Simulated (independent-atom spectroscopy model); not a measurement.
## Li₃Mn₅OF₁₁: ion backscattering

Material: Li₃Mn₅OF₁₁, density 3.501 g/cm³ (from a DFT-relaxed cell). Calculated for a thin film: kinematic factor at the mean atomic weight, Rutherford cross section in the laboratory frame with L'Ecuyer screening, area = atoms × cross section. Energy loss, isotope splitting and nuclear resonances are left out, resolution is ideal, and atoms about as light as the ion give no peak.

Conditions: 2 MeV ⁴He ions, scattering angle 165°.

```
energy (keV)  assignment  relative intensity  kinematic factor  cross section (b/sr)
         150          Li                0.40            0.0750               0.00550
         732           O                 1.8            0.3659                0.0757
         862           F                26.5            0.4312                0.0994
        1501          Mn               100.0            0.7505                 0.827
```

Problem. How do the shares of the listed intensity compare with the atomic fractions?

Solution. Mn: 77.7 % of the intensity, 25.0 % of the atoms; F: 20.6 % of the intensity, 55.0 % of the atoms; O: 1.4 % of the intensity, 5.0 % of the atoms; Li: 0.3 % of the intensity, 15.0 % of the atoms. The Rutherford cross section grows roughly as Z².
